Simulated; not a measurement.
In plane-wave PAW PBE, V in the diamond structure (Fd-3m) relaxes to a = 5.468 Å. V has 4 nearest neighbours from 2.37 Å (tetrahedral).

Electronic character: metallic (no gap). The magnetic state found is ferromagnetic.

The bulk modulus is 59.4 GPa.

The start of the workflow was typed in or built on a structure type; neither database checked (COD, Materials Project) lists it. It is not the phase usual at ambient conditions (space group No. 229). Symmetry was held in the PBE relaxation; its stability against distortions is not shown here. The final state is ferromagnetic, chosen from 4 collinear starts compared on coarse meshes (ties went to the first, and starts can fall back to one state), not a proven ground state.

Potentials: the earlier of the program's two PAW sets.
